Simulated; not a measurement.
Ba (bcc, W type)

```
Ba
1.0
   -2.51060     2.51060     2.51060
    2.51060    -2.51060     2.51060
    2.51060     2.51060    -2.51060
Ba
1
Cartesian
  0.00000   0.00000   0.00000
```

Equation-of-state scan: isotropic scaling of the cell above, V₀ being its volume. Symmetry pins the atoms to their sites.

Method: PBE (plane waves to 420 eV, PAW, scalar-relativistic). k mesh 13×13×13 (Γ-centred), Fermi-Dirac smearing 0.05 eV. E stands for the smeared free energy. Stress and pressure are positive under compression. Ba was relaxed with its symmetry unable to fall. The relaxation of Ba began in Cmcm and ended in this group. The zero of ΔE is the relaxed starting cell. The last digit holds for this mesh only.

| V (Å³/atom) | ΔE (meV/atom) |
|---|---|
| 56.968 | 19.9 |
| 58.551 | 10.8 |
| 60.133 | 4.6 |
| 61.716 | 1.1 |
| 63.298 | 0.0 |
| 64.881 | 1.1 |
| 66.463 | 4.1 |
| 68.046 | withheld |
| 69.628 | 15.3 |

**Question.** Fit a third-order Birch-Murnaghan form (E₀, V₀, B₀, B₀′ free) to the given rows and predict ΔE at V = 68.046.

**Answer.** Least squares on the 8 given rows: ΔE = E₀ + (9V₀B₀/16)·y²·[2 + (B₀′ − 4)y], y = (V₀/V)^(2/3) − 1, with V₀ = 63.281 Å³/atom, B₀ = 8.788 GPa (160.2 GPa = 1 eV/Å³; the term in eV is multiplied by 1000), B₀′ = 3.10, E₀ = 0.01 meV/atom; root-mean-square residual 0.01 meV/atom. At 68.046 the fit gives 8.9 meV/atom; the calculation gives 8.9 meV/atom, the same to the digits shown. For the pressure the fit gives -0.6 GPa against the computed -0.6 GPa.

(Under strain, the slope of the energy per volume gives the stress and its curvature an elastic modulus.)
